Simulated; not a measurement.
According to the unnamed program at the r²SCAN level (PAW), Ta2BN in the trigonal phase (R-3m; Ta on 6c, N on 3b, B on 3a) relaxes to a = 3.170 Å, c = 15.690 Å. N has 6 nearest neighbours from 2.28 Å (octahedral); B has 6 nearest neighbours from 2.22 Å (octahedral). Against the elements it lies at -0.90 eV/atom, with no fitted shifts.

Electronic character: metallic (no gap). Gap from r²SCAN with spin–orbit coupling: none (metallic).

The bulk modulus is 297 GPa. Bader charges are Ta +1.83, N -1.80, B -1.85 e.

The start of the workflow was typed in or built on a structure type; neither database checked (COD, Materials Project) lists it. Whether it is the stable phase at ambient conditions was not checked. Symmetry was held in the r²SCAN relaxation; whether a distortion lowers the energy is not shown. The run is not spin-polarised. The references are the lowest solids computed at this level, not always the standard phases (solids in place of the gases). Spin–orbit coupling is left out wherever it is not named.

Potentials: the earlier of the program's two PAW sets. The files were generated under PBE; for other functionals the program regenerates the frozen cores, and for LDA and PBEsol the local potential too.
